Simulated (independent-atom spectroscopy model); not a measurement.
## BeCo: calculated X-ray and electron spectroscopy data

Density 6.375 g/cm³ (from a cell in the Crystallography Open Database); formula mass 67.9 g/mol; mass fractions Be 13.3 %, Co 86.7 %.

**X-ray optical constants.** With n = 1 − δ + iβ, δ and β are computed by summing Henke factors over the formula unit; they are rough near edges. The attenuation length counts photoabsorption alone, and no critical angle is given where β exceeds 0.3 δ.

| hν (eV) | δ | β | attenuation length (μm) | critical angle (°) |
| --- | --- | --- | --- | --- |
| 72.1 | 6.623e-02 | 7.149e-02 | 0.0191 | – |
| 183.3 | 2.131e-02 | 1.174e-02 | 0.0458 | – |
| 277 | 1.068e-02 | 3.728e-03 | 0.0955 | – |
| 863 | 1.048e-03 | 7.856e-04 | 0.146 | – |
| 1486.7 | 5.347e-04 | 1.381e-04 | 0.480 | 1.87 |
| 2293.2 | 2.305e-04 | 2.934e-05 | 1.47 | 1.23 |
| 4510.8 | 5.804e-05 | 2.354e-06 | 9.29 | 0.617 |
| 11100 | 9.813e-06 | 6.766e-07 | 13.1 | 0.254 |
| 21000 | 2.767e-06 | 6.056e-08 | 77.6 | 0.135 |

The total electron density is 1.75 per Å³.

**Photoelectron survey.** Simulated survey. Each area is atoms × Dirac-Hartree-Slater cross section × dipole angular factor (unpolarised light) × TPP-2M mean free path, with flat transmission and tabulated elemental binding energies, so there are no chemical shifts. The TPP-2M gap parameter is set to 0, which shortens the paths if the solid is an insulator. Listed are full shells bound by more than 14 eV, with kinetic energy above 150 eV and area above 1 % of the strongest (a doublet is listed only if both partners pass the cuts on binding and kinetic energy, and then whole if its stronger partner passes 1 %); Auger lines and the 2s levels of N, O and F are left out, and shallow levels are bands in real solids.

Conditions: photon energy 1486.7 eV, 54.7° between source and analyser.

```
binding energy (eV)  assignment  relative intensity
               58.9    Co 3p3/2                17.4
               59.9    Co 3p1/2                 9.0
              101.0       Co 3s                11.0
              111.5       Be 1s                 2.6
              778.1    Co 2p3/2               100.0
              793.2    Co 2p1/2                51.0
              925.1       Co 2s                34.1
```

**Core-loss edges.** Calculated core-loss signals from Born partial cross sections, each subshell integrated from its own tabulated edge; fine structure, white lines and giant resonances are missing. Listed are K, p, d and f edges from 35 to 3200 eV; where a pair is split by more than 0.35 of the window only the lower edge is given, and overlap of windows is ignored.

Conditions: 100 keV beam, collection semi-angle 20 mrad, window 100 eV.

```csv
edge (eV),assignment,relative intensity,cross section (b)
59,"Co M2,3",100.0,48700
112,Be K,81.3,39600
778,"Co L2,3",5.8,2850
```

**X-ray fluorescence.** Simulated primary fluorescence of a thick homogeneous sample (Sherman equation, xraylib cascade cross sections); no secondary enhancement or detector response. Only a fixed set of main lines is modelled (Kα, Kβ; from Sc Lℓ, Lη, Lα, Lβ1-4,6,15, Lγ1-3; from Gd Mα and Mβ, which are rough), and Siegbahn partners within 80 eV are merged at their weighted mean. Lines under 1 keV or 0.3 % are left out.

Conditions: 17.479 keV photons, incidence 30°, take-off 60° from the surface.

```csv
energy (keV),assignment,relative intensity,depth (μm)
6.925,"Co Kα1,2",100.0,12
7.649,"Co Kβ1,3",15.2,13
```

The depth is the 1/e sampling depth of each line in this geometry.
